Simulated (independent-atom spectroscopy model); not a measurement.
Model calculation of the specular X-ray reflectivity by Parratt recursion with Névot-Croce roughness and Henke factors; no beam divergence or background; θ is the grazing angle of incidence, not 2θ. Photon energy 10000 eV (λ = 1.2398 Å).

Question: A film of Rh lies on MgO (density 3.58 g/cm³, roughness 0.12 nm). What thickness, density and surface roughness give this curve?

(θ (°), log₁₀ R): (0.100, -0.01), (0.150, -0.02), (0.200, -0.03), (0.250, -0.07), (0.300, -0.12), (0.350, -0.23), (0.400, -0.46), (0.450, -0.91), (0.500, -1.76), (0.550, -2.85), (0.600, -2.03), (0.650, -1.87), (0.700, -1.97), (0.750, -2.25), (0.800, -2.77), (0.850, -3.94), (0.900, -3.69), (0.950, -3.09), (1.000, -2.94), (1.050, -2.98), (1.100, -3.18), (1.150, -3.52), (1.200, -3.98), (1.250, -4.15), (1.300, -3.91), (1.350, -3.76), (1.400, -3.74), (1.450, -3.83), (1.500, -3.99), (1.550, -4.19), (1.600, -4.33), (1.650, -4.35), (1.700, -4.31), (1.750, -4.30), (1.800, -4.34), (1.850, -4.41), (1.900, -4.51), (1.950, -4.59), (2.000, -4.64), (2.050, -4.68)

Answer: The curve was made with thickness 9.04 nm, density 11.43 g/cm³ and roughness 0.78 nm. In a fit the fringe spacing fixes the thickness, the fringe contrast, and the critical angle where the film's is the higher one, the density, and the decay at high angle the roughness. Three successive clear minima on this grid, from 0.85° to 1.65°, give λ/(2Δsin θ) ≈ 8.9 nm without a refraction correction.
